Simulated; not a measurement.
A starting guess for AlRu:

```
CELL_PARAMETERS angstrom
      3.09089     0.00000     0.00000
      0.00000     3.09089     0.00000
      0.00000     0.00000     3.09089
ATOMIC_POSITIONS crystal
  Al 0.00000 0.00000 0.00000
  Ru 0.50000 0.50000 0.50000
```

Task: What pressure does PBE in a plane-wave PAW code find here?

Result: -14.4 GPa.

Task: Cell and atoms are relaxed under the start's symmetry. What changes?

Result: The volume shrinks by 8.2 % and the energy changes by -59 meV/atom; space group Pm-3m. Structure at the end of this first relaxation, on an 11×11×11 k-mesh:
```
CELL_PARAMETERS angstrom
      3.00418     0.00000     0.00000
      0.00000     3.00418     0.00000
      0.00000     0.00000     3.00418
ATOMIC_POSITIONS crystal
  Al 0.00000 0.00000 0.00000
  Ru 0.50000 0.50000 0.50000
```

Symmetry was held in the PBE relaxation. No spin polarisation was allowed.

Potentials: the later of the program's two PAW sets.
